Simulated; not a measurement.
**Field gradients at the nuclei in Bi2Te2Pb5S6**

The cell is a COD entry (perhaps calculated rather than measured) whose atoms were relaxed with PBE, the cell held.

Space group P-3m1 (No. 164); a = 4.2428, c = 27.3112 Å, γ = 120.00°.

```
site  Wyckoff  site symmetry       x       y       z
  Bi       2c            3m.  0.0000  0.0000  0.1219
  Te       2d            3m.  0.3333  0.6667  0.9441
 Pb5       2d            3m.  0.3333  0.6667  0.7513
 Pb7       2d            3m.  0.3333  0.6667  0.3744
 Pb9       1b           -3m.  0.0000  0.0000  0.5000
 S10       2d            3m.  0.3333  0.6667  0.1863
 S12       2c            3m.  0.0000  0.0000  0.3117
 S14       2d            3m.  0.3333  0.6667  0.5628
```

One atom of each set is listed.

The numbers come from a DFT calculation (PBE, plane waves and PAW, scalar-relativistic, 420 eV cutoff, Γ-centred 8×8×1 k-points, Fermi–Dirac smearing 0.02 eV).

Conventions: |V_zz| ≥ |V_yy| ≥ |V_xx|, η = (V_xx − V_yy)/V_zz, C_Q = eQV_zz/h.

²⁰⁹Bi: I = 9/2, Q = -516.0 mb; S-33: I = 3/2, Q = -69.40 mb. Q values from Pyykkö, Mol. Phys. 116, 1328 (2018).

Task: Which values are expected at the nuclei?

Result: 

```
site  atoms                     first shell  V_xx, V_yy, V_zz (10²¹ V/m²)     η  C_Q (MHz)
  Bi      2   3 S at 3.02 Å, 3 Te at 3.04 Å             0.27, 0.27, -0.54  0.00       6.79
  Te      2                  3 Bi at 3.04 Å            -0.82, -0.82, 1.63  0.00          –
 Pb5      2              6 S at 2.98–2.99 Å            -0.17, -0.17, 0.34  0.00          –
 Pb7      2                   6 S at 2.99 Å            -0.12, -0.12, 0.23  0.00          –
 Pb9      1                   6 S at 2.99 Å            -0.11, -0.11, 0.22  0.00          –
 S10      2  3 Pb at 2.98 Å, 3 Bi at 3.02 Å            -0.15, -0.15, 0.31  0.00     -0.514
 S12      2                  6 Pb at 2.99 Å           0.073, 0.073, -0.15  0.00      0.245
 S14      2                  6 Pb at 2.99 Å           0.085, 0.085, -0.17  0.00      0.287
```

An axis of threefold or higher order runs through Bi, Te, Pb5, Pb7, Pb9 and S10 and others, so V_zz lies along it and η is zero.

Te, Pb have no stable isotope with a ground-state quadrupole moment in the table, so no C_Q is given.

Spin–orbit coupling is left out, which by the program's warning shifts gradients at and beside heavy atoms such as Bi and Pb by some per cent, and by up to a factor of two. With a gap of 0.8 eV on this mesh, small gradients can still move by 0.1 × 10²¹ V/m² or more as the k-mesh gets denser.

Timing: the run behind this (15 atoms in its input) took 2.9 min of wall time on one thread of Arm Neoverse N1, with a peak memory of 0.91 GiB. Launch command: `dft run input.yaml --threads 1 --pin off --max-ram 3072MiB --backend cpu --events-out ev --progress --plain --runs-dir out`. The host was shared with other jobs. The program was a development build.
